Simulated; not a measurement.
A scan (energy against volume; even scaling of the relaxed cell, symmetry kept) gave these values. These are PBEsol (plane waves to 420 eV, PAW, scalar-relativistic) values and carry that method's errors.

Bulk modulus B₀ (third-order Birch-Murnaghan fit): 300 GPa
Pressure derivative B₀′ (fit): 4.2
Equilibrium volume of the fit: 9.29 Å³/atom

Question: Of these crystals, all scanned alike, which one is it?
(A) TiN (rock salt)
(B) GaAs (space group Pa-3)
(C) V₄GaS₈ (space group F-43m)

Answer: A, TiN (rock salt). The others have, for the bulk modulus: V4GaS8 89.5 GPa, GaAs 67.0 GPa

All were relaxed with their symmetry unable to fall. At this level the bands of GaAs touch or barely overlap. The relaxation of TiN began in Pnma and ended in this group. The relaxation of V4GaS8 began in R3m and ended in this group. This structure of GaAs comes from the Materials Project and wasn't matched to a measured cell, so whether it has been observed is unchecked; the measured ambient cells at hand have space group No. 216. TiN is run without spin polarisation. V4GaS8 is run without spin polarisation.

(A scan under strain: stresses follow from slopes of the energy per volume, elastic moduli from its curvatures.)
